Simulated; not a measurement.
## CsTiCl3, settings compared

The command:

```bash
dft run input.yaml --threads 1 --pin off --max-ram 2560MiB --backend cpu --events-out ev --progress --plain --runs-dir out
```

The input file (plane waves):

```yaml
crystal:
  lattice:
    - [3.64725915, 6.31723636, 0.0]
    - [-3.64725915, 6.31723636, 0.0]
    - [0.0, 0.0, 6.08549253]
  atoms:
    - { symbol: Cl, position: [0.1571, 0.1571, 0.25] }
    - { symbol: Cl, position: [0.8429, 0.3142, 0.75] }
    - { symbol: Cl, position: [0.6858, 0.1571, 0.25] }
    - { symbol: Cl, position: [0.8429, 0.8429, 0.75] }
    - { symbol: Cl, position: [0.1571, 0.6858, 0.25] }
    - { symbol: Cl, position: [0.3142, 0.8429, 0.75] }
    - { symbol: Cs, position: [0.6667, 0.6666, 0.25] }
    - { symbol: Cs, position: [0.3334, 0.3333, 0.75] }
    - { symbol: Ti, position: [0.0, 0.0, 0.0] }
    - { symbol: Ti, position: [0.0, 0.0, 0.5] }
  symmetry: { tolerance: 0.0003 }
kpoints:
  mp_grid: { grid: [3, 3, 3], shift: [0, 0, 0] }
magnetization:
  spin_polarized: false
scf:
  occupations: { method: fermi_dirac }
hamiltonian:
  pseudopotentials: { kind: paw }
  xc: r2scan
basis:
  ecutwfc: 500
output:
  forces: true
  stress: true
  eigenvalues: true
```

Origin of the cell: a known structure type with other elements, at an estimated volume, so it need not be a known compound.

The smearing width isn't typed, so it takes its default of 0.1 eV.

Output of this run (shortened):

```
Warning: the atoms were moved onto the symmetric positions of the space group found under crystal.symmetry.tolerance 3.0e-4 (fractional; no operation is sought that the atoms, as they stand i […]
Pseudopotentials: kind: paw
Pseudopotential: Cl, paw, valence charge 7, recommended cutoff 500 eV (meta_gga), Cl.paw
Pseudopotential: Cs, paw, valence charge 9, recommended cutoff 500 eV (meta_gga), Cs.paw
Pseudopotential: Ti, paw, valence charge 12, recommended cutoff 500 eV (meta_gga), Ti.paw
Functional definition: r2SCAN
  exchange = r2scan_x(k0 = k0, k1 = k1, a1 = a1)
  correlation = r2scan_c
Crystal: 10 atoms, lattice volume = 280.427 Å³
Basis set: ecut = 500 eV, 7097 PW (Γ), exchange–correlation on 216×216×180 points (64 copies of the dense FFT grid, shifted against one another)
Bands: 52, of which v1, the nominal top of the filled ones, is band 42 counted from 1 (41 counted from 0)
[… 12 lines left out …]
Initial density: superposition of atomic densities (neutral atoms: chi_scale 0, normalization atom), corrected by the library's trained network
Functional: x = r2scan, c = r2scan; τ floored in thin density (d = 2e-4 eV/Å³)
SCF iter   1: F=—  HF=-22900.982551 eV  Δρ=6.71e-3  dr2=1.25e-1  dr2_τ=6.46e-2
SCF iter   2: F=—  HF=-22901.161150 eV  Δρ=2.82e-3  dr2=5.28e-2  dr2_τ=1.12e-3
SCF iter   3: F=—  HF=-22901.155463 eV  Δρ=2.42e-3  dr2=2.47e-2  dr2_τ=2.68e-4
SCF iter   4: F=—  HF=-22901.151068 eV  Δρ=1.14e-3  dr2=6.21e-3  dr2_τ=6.48e-5
SCF iter   5: F=—  HF=-22901.150575 eV  Δρ=5.16e-4  dr2=9.30e-4  dr2_τ=3.72e-5
SCF iter   6: F=—  HF=-22901.150270 eV  Δρ=1.04e-4  dr2=3.46e-5  dr2_τ=1.93e-6
SCF iter   7: F=—  HF=-22901.150442 eV  Δρ=2.61e-5  dr2=1.69e-6  dr2_τ=2.71e-7
SCF iter   8: F=-22901.150443 eV  HF=-22901.150443 eV  Δρ=4.32e-6  dr2=4.74e-8  dr2_τ=4.20e-9
SCF 1 converged in 8 iterations: F = -22901.150443 eV  dr2 = 4.74e-8
SCF converged after 8 iterations
Free energy (F): -22901.150443 eV
Harris-Foulkes:  -22901.150443 eV  (|F-HF|=1.21e-8)
Internal energy: -22900.744232 eV  (E = F + TS)
E sigma→0 (E₀):  -22900.947337 eV
Entropy (-TS):   -0.406212 eV (-40.621 meV/atom)
Fermi energy:    7.475109 eV
--- Per-component energies (eV) ---
  E_band       = -711.134841
  E_kinetic    = 1799.585110
  E_local      = -5522.989733  (includes V_loc(G=0)·N_el)
  E_nonlocal   = 249.858473
  E_hartree    = 2207.863765
  E_xc         = -1137.837303
  E_vxc        = -1351.582131  (∫ρ·V_xc dr)
  E_paw        = -16302.070154  (= ΣΔE_a)
  E_vpaw       = -375.531725  (= ΣTr[D̂ρ^β])
  E_aug_tail   = 0.000407  (compensation charges beyond the density's cutoff)
  E_vtau       = 73.796020  (kinetic-family band-sum trace: ∫τ·v_τ [+ j·A + Jᵃ·Aᵃ] dr)
  E_ewald      = -4193.929200
  E_core_change = -1.225597  (= ΣΔE_core)
  E_smearing   = -0.406212  (= −TS)
  Σ components = -22901.150443   (vs F -22901.150443, Δ=0.00e0)
--- Forces (eV/Å), atoms counted from 1 ---
  atom   1  Cl    -0.000000     0.209002     0.000000
[… 4 lines left out …]
  atom   6  Cl     0.181001     0.104501     0.000000
  atom   7  Cs     0.000000     0.000000     0.000000
  atom   8  Cs    -0.000000    -0.000000     0.000000
  atom   9  Ti     0.000000     0.000000     0.000000
  atom  10  Ti    -0.000000     0.000000     0.000000
  max |Σ_I F_I| component: 1.25e-16 eV/Å
--- Stress (GPa, compression-positive) ---
        0.749371      -0.000000       0.000000
        0.000000       0.749371       0.000000
        0.000000       0.000000      -3.171735
  P = ⅓ Tr σ = -0.5577 GPa (-5.577 kbar)
```

The same input was run again with these changes:

1. `scf.occupations.width` default → 0.001
2. `basis.ecutwfc` 500 → "14.7 Ry"; `scf.mixing.preconditioner` default → kerker
3. `scf.initial_density.chi_scale` default → 0.0; `hamiltonian.hubbard` default → { sites: [{ species: Ti, l: d, u_eff: 2.0 }], double_counting: fll }
4. `accuracy` default → medium; `scf.algorithm` default → direct_min

```tsv
run	end	SCF iterations	P (GPa)	max force component (eV/Å)	moment (μB)	ΔE(σ→0) (meV/atom)
base	converged	8	-0.56	0.209	–	0
1	converged	12	-0.73	0.302	–	7.39
2	converged	9	-0.25	0.272	–	1333.50
3	converged	14	0.61	0.454	–	–
4	converged	6	-0.56	0.209	–	0.00
```

Energies are compared only where functional, datasets, charge and starting cell are the same.

Not properties of the system: run 2 (too coarse or loose: `basis.ecutwfc` = "14.7 Ry").

Caveats of the base run: no moments, though an odd count or open d shells may carry them; the k mesh is coarse if the cell is a metal.

Run 2: the cutoff lies below the datasets' advice.

The base run ran for 13 s on 1 thread of Intel(R) Xeon(R) 6975P-C (Granite Rapids), on a shared host, peak memory 1.2 GiB, from the program's own first density.
